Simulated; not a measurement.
ScGa$_{3}$N$_{4}$:
```cif
data_Ga24N32Sc8
_chemical_formula_sum 'Ga24 N32 Sc8'
_space_group_name_H-M_alt 'C2'
_space_group_IT_number 5
_space_group_name_Hall 'C 2y'
_cell_length_a 11.61111
_cell_length_b 6.66658
_cell_length_c 10.21415
_cell_angle_alpha 90.000
_cell_angle_beta 90.589
_cell_angle_gamma 90.000
loop_
_atom_site_label
_atom_site_type_symbol
_atom_site_symmetry_multiplicity
_atom_site_Wyckoff_symbol
_atom_site_fract_x
_atom_site_fract_y
_atom_site_fract_z
_atom_site_occupancy
Ga1 Ga 4 c 0.08644 0.25870 0.34811 1
Ga2 Ga 4 c 0.17255 0.00039 0.15337 1
N1 N 4 c 0.08565 0.25268 0.14899 1
N2 N 4 c 0.32587 0.51005 0.15491 1
Ga3 Ga 4 c 0.08726 0.25320 0.84151 1
Sc1 Sc 4 c 0.16514 0.00017 0.62723 1
N3 N 4 c 0.07805 0.26570 0.64268 1
N4 N 4 c 0.32875 0.49762 0.63385 1
Ga4 Ga 4 c 0.34329 0.00408 0.40732 1
N5 N 4 c 0.32825 0.98242 0.09706 1
Ga5 Ga 4 c 0.17083 0.49351 0.09351 1
N6 N 4 c 0.34212 0.00397 0.59742 1
Ga6 Ga 4 c 0.08495 0.74100 0.33899 1
N7 N 4 c 0.09303 0.74913 0.12937 1
Sc2 Sc 4 c 0.41415 0.25081 0.13025 1
N8 N 4 c 0.42129 0.23656 0.34435 1
```
(The calculation used a cell of 32 atoms; values per cell refer to that cell.)

Relaxed at zero pressure with DFT-r²SCAN with PAW potentials.

**Question.** The volume is lowered by 3 % and shape and atoms relax at that volume. What pressure results, and how do the axes share the change?

**Answer.** 3.8 GPa; a -0.3 %, b -0.3 %, c -2.4 %; the energy rises by 4 meV/atom.

**Question.** The gap sampled on the k-mesh is 2.01 eV before. And after?

**Answer.** 2.05 eV.

**Question.** Give the new structure.

**Answer.** 
Space group C2 (No. 5); a = 11.5769 Å, b = 6.6471 Å, c = 9.9660 Å, α = γ = 90.00°, β = 90.57°

```csv
atom,site,symmetry,x,y,z
Ga,4c,1,0.0858,0.2578,0.3510
Ga,4c,1,0.1717,0.0012,0.1508
N,4c,1,0.0847,0.2516,0.1468
N,4c,1,0.3259,0.5105,0.1528
Ga,4c,1,0.0872,0.2520,0.8430
Sc,4c,1,0.3352,0.4995,0.3771
N,4c,1,0.0781,0.2648,0.6397
N,4c,1,0.3296,0.4974,0.6307
Ga,4c,1,0.3430,0.0045,0.4060
N,4c,1,0.3282,0.9825,0.0996
Ga,4c,1,0.1703,0.4931,0.0949
N,4c,1,0.3420,0.0042,0.6000
Ga,4c,1,0.0844,0.7417,0.3398
N,4c,1,0.0926,0.7501,0.1263
Sc,4c,1,0.4134,0.2519,0.1269
N,4c,1,0.4214,0.2373,0.3460
```

The phase is kept; no other phase was compared at this pressure.

The start of the workflow was typed in or built on a structure type; neither database checked (COD, Materials Project) lists it. Whether it is the stable phase at ambient conditions was not checked. The r²SCAN relaxation kept the symmetry of its start; its stability against distortions is not shown here. No spin polarisation was allowed. Scalar-relativistic: spin–orbit coupling is off unless named, which matters more the heavier the elements.

Potentials: the later of the program's two PAW sets.
